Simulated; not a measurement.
GaSb (zinc blende, space group No. 216) under volume change, DFT-r²SCAN with PAW potentials, scaled uniformly.

| V (Å³/atom) | E − E(relaxed) (meV/atom) | P (GPa) | gap on the k-mesh (eV) |
|---|---|---|---|
| 26.235 | 46.5 | 6.28 | 0.92 |
| 27.100 | 19.5 | 3.82 | 0.83 |
| 27.965 | 4.6 | 1.75 | 0.65 |
| 28.830 | 0.0 | 0.00 | 0.42 |
| 29.695 | 4.1 | -1.47 | 0.20 |
| 30.560 | 15.4 | -2.64 | 0.00 |
| 31.424 | 32.6 | -3.68 | 0.00 |

Q: What does a third-order Birch–Murnaghan fit give for V₀, B₀ and B′?

A: V₀ = 28.83 Å³/atom, B₀ = 52.8 GPa, B′ = 4.9.

Space group F-43m (zinc blende). Symmetry was held in the r²SCAN relaxation; of distortions, only those at the zone centre were tested. Scalar-relativistic: spin–orbit coupling is off unless named, which matters more the heavier the elements.

Potentials: the earlier of the program's two PAW sets. The files were generated under PBE; for other functionals the program regenerates the frozen cores, and for LDA and PBEsol the local potential too.
